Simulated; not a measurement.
**PbS: computed property card**

PbS:
```
CELL_PARAMETERS angstrom
      4.21456     0.00000     0.00000
      0.00000     5.98577     0.00000
      0.00000     0.00000     4.21456
ATOMIC_POSITIONS crystal
  Pb 0.50000 0.50000 0.24993
  Pb 0.00000 0.00000 0.75007
  S  0.00000 0.50000 0.75010
  S  0.50000 0.00000 0.24990
```

Space group I4/mmm (No. 139), nearly rock salt; conventional cell a = b = 4.2146 Å, c = 5.9858 Å, α = β = γ = 90.00°.

Method: the unnamed program at the HSE06 level (PAW). Geometry: relaxed at this level of theory. Other levels are named where they apply.

**Cell and energy**

```yaml
volume_per_atom: 26.58 Å³
density: 7.47 g/cm³
```

**Electronic structure**

```yaml
band_gap: 0.86 eV (smallest direct gap 0.86 eV)
valence_band_maximum: at T (an L point of rock salt)
conduction_band_minimum: at S (also an L point of rock salt, equivalent to T but for the slight distortion, so the gap is in effect direct at L)
Gap with spin–orbit coupling: 0.36 eV (at the special points and the edges found without it)
```

**Charges**

```yaml
bader_charges: Pb +1.09, S -1.09 e
```

The cell lies within 0.08 Å of space group Fm-3m (rock salt), so the lower symmetry may be a remainder of the relaxation. The cell was relaxed with HSE06 under the symmetry of its start. The hybrid was solved on a coarse mesh, the path and, where they were found, the r²SCAN edge points; its band edges are the extreme levels among these. Point labels and valley counts follow the cell and symmetry of the run, lower than the named group. Spin–orbit coupling is left out wherever it is not named.

Potentials: the later of the program's two PAW sets.
